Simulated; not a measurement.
A scan (energy against volume; even scaling of the relaxed cell, symmetry kept) gave these values. Method: PBEsol (plane waves to 420 eV, PAW, scalar-relativistic).

The bulk modulus at fixed cell shape B₀ (third-order Birch-Murnaghan fit) is 233 GPa and the pressure derivative B₀′ (fit) is 4.4. The equilibrium volume of the fit comes out as 13.36 Å³/atom.

**Question.** Of these crystals, all scanned alike, which one is it?
(A) WSi₂ (MoSi2 type, space group I4/mmm)
(B) ZnSiP₂ (chalcopyrite)
(C) Be (hcp, Mg type)

**Answer.** A, WSi₂ (MoSi2 type, space group I4/mmm). The others have, for the bulk modulus at fixed cell shape: ZnSiP2 92.4 GPa, Be 124 GPa

All were relaxed with their symmetry unable to fall. Relaxed ZnSiP2 has the space group of a phase filed in the COD or a table of measured cells, and wasn't matched to it further. Spin-orbit coupling is left out. WSi2 is run without spin polarisation. With the shape held, the modulus is that of even scaling; a crystal free to change shape is softer.

(A scan under strain: stresses follow from slopes of the energy per volume, elastic moduli from its curvatures.)
